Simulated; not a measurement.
The relaxed structure here is a generated cell of S: the first start was made by placing the elements on the sites of a structure type, and the end was not matched to a known phase here, so it may be hypothetical.

A relaxed structure of S. Computed with r2SCAN (plane waves to 500 eV, PAW, scalar-relativistic).

```xyz
8
Lattice="5.0690 0.0000 0.0000 0.0000 5.0690 0.0000 0.0000 0.0000 5.0690" Properties=species:S:1:pos:R:3 pbc="T T T"
S      1.2672     0.0000     2.5345
S      3.8017     0.0000     2.5345
S      0.0000     2.5345     1.2672
S      0.0000     2.5345     3.8017
S      2.5345     1.2672     0.0000
S      2.5345     3.8017     0.0000
S      0.0000     0.0000     0.0000
S      2.5345     2.5345     2.5345
```

Question: Find the space group and the Wyckoff positions (tolerance 0.01 Å).

Answer: Space group Pm-3n (No. 223); a = 5.069 Å, b = 5.069 Å, c = 5.069 Å, α = 90.00°, β = 90.00°, γ = 90.00°

| atom | site | symmetry | x | y | z |
|---|---|---|---|---|---|
| S | 6c | -4m.2 | 0.0000 | 0.5000 | 0.2500 |
| S | 2a | m-3. | 0.0000 | 0.0000 | 0.0000 |

Question: Give the shortest distances between elements (the closest pairs, up to four, under 3.6 Å).

Answer: S–S 2.53 Å.

| Property | Result |
|---|---|
| Volume per atom | 16.28 Å³ |
| Band gap | zero (metallic) |
| Density of states at the Fermi level | about 1.0 states/eV/atom (0.05 eV Fermi–Dirac broadening, 9×9×9 k-mesh) |

No spin polarisation in the result.

The run could not lower the symmetry of its start; a shaken copy of this end point relaxes with r2SCAN to P1 (No. 1), 1.33 eV/atom lower.
